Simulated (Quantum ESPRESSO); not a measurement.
# H₄NCl (changed cell): field gradients at the nuclei

```xyz
6
Lattice="3.7705 0.0000 0.0000 0.0000 3.7705 0.0000 0.0000 0.0000 3.8848" Properties=species:S:1:pos:R:3 pbc="T T T"
H      0.5994     0.5994     3.2800
H      0.5994     3.1712     0.6047
H      3.1712     3.1712     3.2800
H      3.1712     0.5994     0.6047
N      0.0000     0.0000     0.0000
Cl     1.8853     1.8853     1.9424
```
The cell was made here from a computed Materials Project entry: strained by +2 % along the cube axis and by -1 % across it, atoms relaxed (PBE without dispersion, pw.x of a modified build of Quantum ESPRESSO, symmetry kept). The parent is H4NCl in P-43m; whether this form has been observed was not checked. Stability against distortions was not tested.

Convention: |Vzz| is the largest principal value, η_Q = (Vxx − Vyy)/Vzz, |C_Q| = |eQVzz/h|. Cores are frozen. Against all-electron runs on small test molecules, this scheme's |Vzz| missed by −3 to +1 % on H, −3 to −9 % on Cl.

Quadrupole moments taken as inputs (sizes, barn, from the tables of PySCF and pymatgen): ²H 0.00286, ¹⁴N 0.0204, ³⁵Cl 0.0817.

What do the calculations give at each independent site (field gradients by the PAW reconstruction of the field gradient on a scalar-relativistic PBE ground state (Quantum ESPRESSO, JTH datasets), 30 Ha, k-mesh 6×6×6 through Γ)?


```
site                  site symmetry  Vzz (a.u.)   η_Q        ∣C_Q∣ (MHz)
--------------------  -------------  ----------  ----  -----------------
H (atoms 1, 2, 3, 4)              m       0.272  0.00          0.18 (²H)
N (atom 5)                     -42m  under 0.02     –  under 0.096 (¹⁴N)
Cl (atom 6)                    -42m       0.069  0.00        1.32 (³⁵Cl)
```
